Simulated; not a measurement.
CsCl (rock salt, Fm-3m) under volume change, the unnamed program at the PBEsol level (PAW), scaled uniformly.

| V (Å³/atom) | E − E(relaxed) (meV/atom) | P (GPa) | gap on the k-mesh (eV) |
|---|---|---|---|
| 37.337 | 18.5 | 1.78 | 5.07 |
| 38.568 | 7.7 | 1.07 | 5.01 |
| 39.798 | 1.8 | 0.48 | 4.95 |
| 41.029 | 0.0 | 0.00 | 4.90 |
| 42.260 | 1.6 | -0.40 | 4.83 |
| 43.491 | 6.0 | -0.74 | 4.76 |
| 44.722 | 12.8 | -1.01 | 4.70 |

Q: What does a third-order Birch–Murnaghan fit give for V₀, B₀ and B′?

A: V₀ = 41.02 Å³/atom, B₀ = 14.7 GPa, B′ = 5.3.

Q: How does the gap respond to pressure near equilibrium?

A: dE_g/d ln V ≈ -2.1 eV, so dE_g/dP = −(dE_g/d ln V)/B₀ ≈ 140 meV/GPa (for the gap sampled on this mesh).

The workflow started from a Materials Project entry (that database holds measured and hypothetical structures alike); the Crystallography Open Database files this formula in space group No. 225, but the cells were not matched. It is not the phase usual at ambient conditions (space group No. 221). The PBEsol relaxation kept the symmetry of its start; whether a distortion lowers the energy is not shown. Spin–orbit coupling is left out wherever it is not named.

Potentials: the earlier of the program's two PAW sets. The files were generated under PBE; for other functionals the program regenerates the frozen cores, and for LDA and PBEsol the local potential too.
